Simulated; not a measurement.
AgF2:
```xyz
12
Lattice="5.1783 0.0000 0.0000 0.0000 5.6214 0.0000 0.0000 0.0000 5.7914" Properties=species:S:1:pos:R:3 pbc="T T T"
Ag     2.5892     0.0000     2.8957
Ag     2.5892     2.8107     0.0000
Ag     0.0000     2.8107     2.8957
Ag     0.0000     0.0000     0.0000
F      3.5751     1.6896     3.6032
F      1.6033     3.9318     2.1881
F      1.6032     4.5003     5.0838
F      3.5751     1.1211     0.7075
F      0.9859     1.1211     2.1881
F      4.1924     4.5003     3.6032
F      4.1924     3.9318     0.7076
F      0.9859     1.6896     5.0838
```
The run started spin-polarised and ended antiferromagnetic.

Relaxed with PBEsol. Special points in fractions of this cell's reciprocal vectors: Γ (0.000, 0.000, 0.000); Z (0.000, 0.500, 0.000); D (0.000, 0.500, 0.500); B (0.000, 0.000, 0.500); A (-0.500, 0.000, 0.500); E (-0.500, 0.500, 0.500); C2 (-0.500, 0.500, 0.000); Y2 (-0.500, 0.000, 0.000).

Task: List the band energies nearest the valence-band maximum at these points for DFT-PBEsol with PAW potentials.

Result: In eV from the valence-band maximum; about four levels below and three above (degenerate sets whole), none deeper than 8.9 eV; points with the same levels are listed once.

| k | below | above |
|---|---|---|
| Γ ↑ | -1.17 -0.82 -0.34 -0.31 | 1.03 1.05 2.70 |
| Z ↑ | -1.09 -1.09 -0.30 -0.30 | 0.11 0.11 4.72 4.72 |
| D ↑ | -1.17 -1.17 -0.31 -0.31 | 0.10 0.10 5.86 5.86 |
| B ↑ | -1.10 -1.10 -0.69 -0.69 | 1.03 1.03 4.32 4.32 |
| A ↑ | -1.27 -1.27 -0.19 -0.19 | 0.23 0.23 6.02 6.02 |
| E ↑ | -1.23 -1.23 0.00 0.00 | 0.32 0.32 6.87 6.87 |
| C2 ↑ | -1.17 -1.17 -0.21 -0.21 | 0.14 0.14 6.28 6.28 |
| Y2 ↑ | -1.17 -1.05 -0.21 -0.10 | 0.20 0.31 4.87 |

Space group Pbca. The workflow started from a Materials Project entry (that database holds measured and hypothetical structures alike); the Crystallography Open Database files this formula in space group No. 61, but the cells were not matched. Its standing as an ambient phase is unchecked. The cell was relaxed with PBEsol under the symmetry of its start, as lowered by the spin order; of distortions, only those at the zone centre were tested. Spin order of the final state: antiferromagnetic, the only order run, not a proven ground state. No Hubbard U is applied. A crystal of weakly bound layers computed without a dispersion correction: the cell and the soft elastic constants depend strongly on that. Point labels and valley counts follow the cell and symmetry of the run, lower than the named group. Scalar-relativistic: spin–orbit coupling is off unless named, which matters more the heavier the elements.

Potentials: the later of the program's two PAW sets.
